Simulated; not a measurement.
BAs (zinc blende, F-43m) at seven volumes, HSE06 (plane waves, PAW), scaled uniformly. One row is withheld.

```
V (Å³/atom)  P (GPa)  gap on the k-mesh (eV)
-----------  -------  ----------------------
12.359         16.58                    1.74
12.766         10.20                    1.78
13.173          4.72                    1.81
13.581          0.00                    1.84
13.988         -4.06                    1.87
14.396         -7.56                    1.90
14.803             ?                       ?
```

**Question.** Fit the shown pressures and predict the withheld one.

**Answer.** P = (3/2)B₀(x^(7/2) − x^(5/2))[1 + (3/4)(B′ − 4)(x − 1)] with x = (V₀/V)^(2/3). Least squares on the six rows gives V₀ = 13.581 Å³/atom, B₀ = 146 GPa, B′ = 3.99. At V = 14.803, x = 0.9442 and P = -10.59 GPa. The run itself gave -10.56 GPa.

**Question.** Do the same for the gap.

**Answer.** A parabola in y = ln(V/V₀) gives E_g = 1.84 + (1.0)y + (0)y² eV; at y = 0.0862 that is 1.93 eV. The run gave 1.93 eV.

The cell was relaxed with HSE06 under the symmetry of its start. A PBEsol relaxation came first; the volume moved by 17 % over the two, nearly all of it in the PBEsol step. Scalar-relativistic: spin–orbit coupling is off unless named, which matters more the heavier the elements.

Potentials: the later of the program's two PAW sets.
